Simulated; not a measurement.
## IrPt: computed property card

IrPt:
```cif
data_IrPt
_chemical_formula_sum 'Ir1 Pt1'
_space_group_name_H-M_alt 'P 1'
_space_group_IT_number 1
_cell_length_a 3.09670
_cell_length_b 3.09670
_cell_length_c 3.09670
_cell_angle_alpha 90.000
_cell_angle_beta 90.000
_cell_angle_gamma 90.000
loop_
_space_group_symop_operation_xyz
  'x, y, z'
loop_
_atom_site_label
_atom_site_type_symbol
_atom_site_fract_x
_atom_site_fract_y
_atom_site_fract_z
_atom_site_occupancy
Ir1 Ir 0.00000 0.00000 0.00000 1
Pt1 Pt 0.50000 0.50000 0.50000 1
```

Space group Pm-3m (No. 221), CsCl type; conventional cell a = b = c = 3.097 Å, α = β = γ = 90.00°.

Method: PBEsol in a plane-wave PAW code. The cell and atoms are relaxed at this level. Other levels are named where they apply.

Cell and energy:

```json
{
  "volume_per_atom": "14.85 Å³",
  "density": "21.66 g/cm³",
  "Formation energy from the elements (no fitted shifts)": "0.42 eV/atom"
}
```

Electronic structure:

```json
{
  "electronic_character": "metallic (no gap)",
  "Density of states at the Fermi level": "1.8 states/eV per atom (mean over ±0.08 eV)",
  "Gap with spin–orbit coupling": "none (metallic)"
}
```

Mechanics:

```json
{
 "Bulk modulus (Birch–Murnaghan fit)": "312 GPa",
 "Pressure derivative B′": "5.1",
 "Elastic constants (relaxed ions, GPa)": "C11 = 106, C12 = 416, C44 = 217",
 "mechanical_stability": "unstable (C has a negative eigenvalue)"
}
```

Phonons:

```json
{
 "highest_zone_centre_frequency": "144 cm⁻¹",
 "zone_centre_stability": "no imaginary mode at Γ"
}
```

The start of the workflow was typed in or built on a structure type; neither database checked (COD, Materials Project) lists it. Whether it is the stable phase at ambient conditions was not checked. The cell was relaxed with PBEsol under the symmetry of its start. No spin polarisation was allowed. Its formation energy is positive at this level, and with C11 < C12 the cell is not metastable either: it is a saddle held by its cubic symmetry, unstable to tetragonal shear. As this level gives no gap, shear constants depend on the k-mesh and smearing (Fermi–Dirac, 0.1 eV here). As this level gives no gap, phonon frequencies hold no LO–TO term and depend on the k-mesh and smearing (Fermi–Dirac, 0.1 eV here). On the denser mesh and wider smearing of the elastic run this cell carries a stress of 0.3 GPa. The references are the lowest solids computed at this level, not always the standard phases. Spin–orbit coupling is left out wherever it is not named.

Potentials: the earlier of the program's two PAW sets. The files were generated under PBE; for other functionals the program regenerates the frozen cores, and for LDA and PBEsol the local potential too.
